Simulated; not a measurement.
Polymorphs of MgTe, each relaxed with HSE06 (plane waves, PAW):

A: 4H polytype (P6_3mc), a = 4.576 Å, b = 4.576 Å, c = 14.899 Å, α = 90.00°, β = 90.00°, γ = 120.00°

B: NiAs type (P6_3/mmc), a = 4.199 Å, b = 4.199 Å, c = 6.838 Å, α = 90.00°, β = 90.00°, γ = 120.00°

C: PtS type (P4_2/mmc), a = b = 4.2362 Å, c = 7.7616 Å, α = β = γ = 90.00°

D: rock salt (Fm-3m), a = b = c = 5.9315 Å, α = β = γ = 90.00°

### Question
Put the candidates in order of energy per atom at 0 K, lowest first, for HSE06.

### Answer
A (+0 meV/atom), B (+51 meV/atom), D (+71 meV/atom), C (+386 meV/atom)

### Question
Give each one's gap.

### Answer
A 3.29 eV; B 1.50 eV; C 0.72 eV; D 1.08 eV.

Constructed cells (a structure type filled with these elements, in neither database checked): C. Built on a structure type that need not be the filed one of that space group: A; B; D. Standing as an ambient phase not checked: A; B; D. All cells were relaxed under the symmetry of their starts (and spin orders); stability against distortions was not tested throughout. Scalar-relativistic: spin–orbit coupling is off unless named, which matters more the heavier the elements.

Potentials: the later of the program's two PAW sets.
